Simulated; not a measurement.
What spin–orbit coupling does to the bands of ThSb

```
Th Sb
1.0
     0.00000    3.18918    3.18918
     3.18918    0.00000    3.18918
     3.18918    3.18918    0.00000
Th Sb
1 1
Direct
  0.50000 0.50000 0.50000
  0.00000 0.00000 0.00000
```

Atoms are numbered in the order listed.

Structure from Materials Project entry mp-1751 (possibly hypothetical), not relaxed further.

Methods: DFT, LDA, all-electron LAPW, scalar-relativistic; DFT, LDA, all-electron LAPW, Dirac equation with spin-orbit coupling.

The runs use a Γ-centred 10×10×10 k mesh, Fermi–Dirac smearing of 0.03 eV, basis error target 1 meV/atom, no spin polarisation.

Levels between -6 and 0 eV, each run counted from its own valence-band top where it has a gap, else its Fermi level. Scalar levels are listed once for both spins; with the coupling every spinor state is counted. Levels near the edges of the range can cross them.

Problem. At Γ (0.000, 0.000, 0.000) the scalar-relativistic levels are -1.21 (×3), -0.02 (×3). What are they with spin–orbit coupling?

Solution. -1.65 (×2), -1.01 (×4), -0.15 (×4).

Problem. At L (0.500, 0.500, 0.500) the scalar-relativistic levels are -4.89, -2.99 (×2). What are they with spin–orbit coupling?

Solution. -4.92 (×2), -3.11 (×2), -2.92 (×2).

Time and hardware: of two timed runs behind this (inputs of 2 atoms), the shorter took 11 s of wall time and the longer 2.1 min, on one thread (processor not recorded). The program was a development build.
